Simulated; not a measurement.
One crystal and one scan (energy against volume) at two levels, PBE (plane waves to 420 eV, PAW, scalar-relativistic) and r2SCAN (plane waves to 500 eV, PAW, scalar-relativistic), each from its own relaxed cell and on its own mesh. The cell shown is that of PBE.

TiPbO3 (tetragonal-perovskite type, space group P4mm)

```yaml
crystal:
  lattice:
    - [3.83842, 0.00000, 0.00000]
    - [0.00000, 3.83842, 0.00000]
    - [0.00000, 0.00000, 4.78436]
  atoms:
    - { symbol: Ti, position: [0.50000, 0.50000, 0.48117] }
    - { symbol: Pb, position: [0.00000, 0.00000, 0.04019] }
    - { symbol: O, position: [0.50000, 0.50000, 0.84483] }
    - { symbol: O, position: [0.50000, 0.00000, 0.36990] }
    - { symbol: O, position: [0.00000, 0.50000, 0.36990] }
```

Equation-of-state scan: isotropic scaling of the cell above, V₀ being its volume. The atoms relax within the cell's symmetry.

E stands for the smeared free energy. Spin-orbit coupling is left out, though Pb is heavy. The PAW data are the program's earlier set. TiPbO3 is run without spin polarisation. TiPbO3 was relaxed with its symmetry unable to fall. Some relaxations began with atoms very close together and may have settled on another branch. With the shape held, the modulus is that of even scaling; a crystal free to change shape is softer. Both scans cover V/V₀ from 0.900 to 1.100.

ΔE (meV/atom), each from the relaxed starting cell of its own level:

```csv
V/V₀,PBE,r2SCAN
0.900,45.6,55.2
0.920,27.7,33.6
0.940,14.8,withheld
0.960,6.2,7.6
0.980,1.5,1.8
1.000,0.0,0.0
1.020,1.4,1.7
1.040,5.1,6.3
1.060,11.0,13.6
1.080,18.7,23.2
1.100,28.0,34.8
```

**Question.** Estimate the r2SCAN value at 0.940 from the PBE value there and the ratio of the two levels in the two nearest given rows on that side of the minimum.

**Answer.** At 0.920 and 0.960 the ratio r2SCAN/PBE averages 1.219, which gives 1.219 × 14.8 = 18.0 meV/atom. The calculation gives 18.0 meV/atom, +21.6 % against PBE.

(Under strain, the slope of the energy per volume gives the stress and its curvature an elastic modulus.)
